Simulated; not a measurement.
Starting cell, TaC (rock salt):

```yaml
crystal:
  lattice:
    - [0.00000, 4.47589, 4.47589]
    - [2.23794, 2.23794, 4.47589]
    - [2.23794, 2.23794, 0.00000]
  atoms:
    - { symbol: C, position: [0.00000, 0.00000, 0.00000] }
    - { symbol: C, position: [0.50000, 0.00000, 0.00000] }
    - { symbol: Ta, position: [0.00000, 0.50000, 0.50000] }
    - { symbol: Ta, position: [0.50000, 0.50000, 0.50000] }
```

A phonon eigenvector at X = (0.5, 0.5, 0.0) is frozen into this cell: atom i moves by Q times the vector below, so Q is the largest atomic displacement, in Å. The cell is held. It is one choice among 2 degenerate patterns. (q is in reciprocal vectors of the primitive cell; the cell shown is doubled to hold the pattern.)

```csv
atom,x,y,z
C1,0.000,0.499,0.000
C2,0.000,-0.499,0.000
Ta3,0.000,-1.000,0.000
Ta4,0.000,1.000,0.000
```

Computed with PBE (plane waves to 420 eV, PAW, scalar-relativistic). k mesh 18×18×18 (Γ-centred), Fermi-Dirac smearing 0.05 eV. E stands for the smeared free energy. With partly filled bands, energies and forces of such displacements shift with the k mesh and the smearing. Spin-orbit coupling is left out, though Ta is heavy. TaC is run without spin polarisation. TaC was relaxed with its symmetry unable to fall. The PAW data are the program's earlier set. The zero of ΔE is the undisplaced structure. The last digit holds for this mesh only.

```json
[
 {"Q (Å)": "-0.1000", "ΔE (meV/cell)": "146.0"},
 {"Q (Å)": "-0.0833", "ΔE (meV/cell)": "101.3"},
 {"Q (Å)": "-0.0667", "ΔE (meV/cell)": "withheld"},
 {"Q (Å)": "-0.0500", "ΔE (meV/cell)": "36.5"},
 {"Q (Å)": "-0.0333", "ΔE (meV/cell)": "16.2"},
 {"Q (Å)": "-0.0167", "ΔE (meV/cell)": "4.1"},
 {"Q (Å)": "0.0000", "ΔE (meV/cell)": "0.0"},
 {"Q (Å)": "0.0167", "ΔE (meV/cell)": "4.1"},
 {"Q (Å)": "0.0333", "ΔE (meV/cell)": "16.2"},
 {"Q (Å)": "0.0500", "ΔE (meV/cell)": "36.5"},
 {"Q (Å)": "0.0667", "ΔE (meV/cell)": "withheld"},
 {"Q (Å)": "0.0833", "ΔE (meV/cell)": "101.3"},
 {"Q (Å)": "0.1000", "ΔE (meV/cell)": "146.0"}
]
```

Question: Fit an even polynomial form (powers 2, 4) to the given rows and predict ΔE at Q = -0.0667.

Answer: Least squares on the 11 given rows: ΔE = (14600)·Q² + (-90.89)·Q⁴, in meV/cell with Q in Å; root-mean-square residual 0.01 meV/cell. At -0.0667 the fit gives 65.0 meV/cell; the calculation gives 64.8 meV/cell, so the interpolation is off by 0.2 (+0.3 %). The quadratic term alone would give 65.0 meV/cell.

(A displaced cell: forces are minus the slopes of the energy, force constants its curvatures, and phonons follow from these.)
